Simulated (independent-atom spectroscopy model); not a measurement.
# Ion backscattering of NaErTi₂O₆

Material: NaErTi₂O₆, density 5.68 g/cm³ (from a DFT-relaxed cell). Simulated ion backscattering from a thin film (Rutherford cross sections with L'Ecuyer screening, mean atomic weights, no energy loss or resonances); ideal resolution, and atoms about as light as the ion give no peak.

Conditions: 2 MeV ⁴He ions, scattering angle 160°.

```
energy (keV)  assignment  relative intensity  kinematic factor  cross section (b/sr)
         742           O                 7.5            0.3708                0.0780
        1011          Na                 2.5            0.5053                 0.157
        1445          Ti                20.9            0.7224                 0.656
        1823          Er               100.0            0.9113                  6.28
```

**Question.** How do the shares of the listed intensity compare with the atomic fractions?

**Answer.** Er: 76.4 % of the intensity, 10.0 % of the atoms; Ti: 16.0 % of the intensity, 20.0 % of the atoms; O: 5.7 % of the intensity, 60.0 % of the atoms; Na: 1.9 % of the intensity, 10.0 % of the atoms. The Rutherford cross section grows roughly as Z².
